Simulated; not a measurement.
## Pressure gauges and gaskets: equation-of-state parameters at work

A comparison from first-principles data. Bulk modulus and its pressure derivative give the pressure that a small compression needs; a soft, simple solid makes a sensitive pressure gauge, a stiff one a good anvil or seat.

The yardstick is MgO. Hydrostatic compression by 2 % of the volume (V₀/V = 1.0204), no change of phase.

Data:

Where the numbers come from: B₀, B₀′: r²SCAN, Birch–Murnaghan fit of energy against volume; volume per atom: r²SCAN, relaxed cell.

Model: linear estimate = B₀ × compression; P = (B₀/B₀′)[(V₀/V)^B₀′ − 1]; modulus under load = B₀ + B₀′P; relative pressure = P/P_ref.

```tsv
crystal	B₀ (GPa)	B₀′	V (Å³/atom)	linear estimate (GPa)	Murnaghan pressure (GPa)	modulus there (GPa)	pressure (relative)
SrPb (Cmcm, oS8)	31.6	4.6	36.52	0.63	0.6687	34.7	0.190
CaPb3 (Cu3Au type)	42.2	4.4	29.71	0.84	0.8912	46.1	0.25
LuTl3 (Cu3Au type)	53.9	5.1	25.86	1.1	1.147	59.7	0.33
CaPd5 (P6/mmm, hP6)	127	5.2	17.90	2.5	2.704	141	0.77
MgO (rock salt), reference	167	4.1	9.29	3.3	3.516	181	1.00
LuPt3 (Cu3Au type)	201	5.1	16.62	4.0	4.276	223	1.22
```

Runs started from generated or typed cells of the structure named: MgO. Not checked to be the ambient phase: SrPb (Cmcm, oS8); CaPb3 (Cu3Au type); LuTl3 (Cu3Au type); CaPd5 (P6/mmm, hP6); LuPt3 (Cu3Au type). Spin–orbit coupling is left out unless named.

Worked example:

For LuPt3 (Cu3Au type), step by step:

1. linear estimate: 201 × 2/100 = 4.0 GPa
2. P = (201/5.1) × (1.0204^5.1 − 1) = 4.276 GPa
3. modulus there: 201 + 5.1 × 4.276 = 223 GPa
4. relative pressure: 4.276/3.516 = 1.22

For MgO, step by step:

linear estimate: 167 × 2/100 = 3.3 GPa; P = (167/4.1) × (1.0204^4.1 − 1) = 3.516 GPa; modulus there: 167 + 4.1 × 3.516 = 181 GPa.

Result:

In order of relative pressure, highest first: LuPt3 (Cu3Au type) (1.22 ± 0.061), MgO (1.00 ± 0.050), CaPd5 (P6/mmm, hP6) (0.77 ± 0.039), LuTl3 (Cu3Au type) (0.33 ± 0.016), CaPb3 (Cu3Au type) (0.25 ± 0.013), SrPb (Cmcm, oS8) (0.190 ± 0.0095). The ± follows from allowances picked for this note (B₀ 5 %, B₀′ 0.4), carried to first order and added in quadrature, each row's own inputs moving alone; ≈ joins neighbours closer than their two ± added in quadrature.

B₀ falls with volume per atom in these rows (rank correlation −0.94 over 6 rows). The usual reason: a modulus is an energy per volume, so compact lattices are stiff.

Caveats:

B₀′ is the least certain number of such a fit, often by half a unit. Where several phases of a formula are at hand, those over 0.1 eV/atom above the lowest were not drawn (by r²SCAN where it compared them, else by the largest value; a layered or molecular lowest phase counts only with a dispersion term); other phases could lie lower still. Values belong to the structures named, which need not be the stable ones; other polymorphs differ. Rows were sampled with a lean to familiar crystals, related or not, whatever their agreement with measurement; tables with many equal figures were not kept. Limits of the draw: no layered crystals, B₀′ of 2 to 8; no unfamiliar magnets, and cubic perovskites only if shown or known to be stable. As a rule kept out of such tables: 4f compounds, open-shell compounds run without a Hubbard term, cells found unstable in the tests at hand, cells close to a higher symmetry, and runs set to a pressure or over 12 % in volume from the crystal's fullest run.
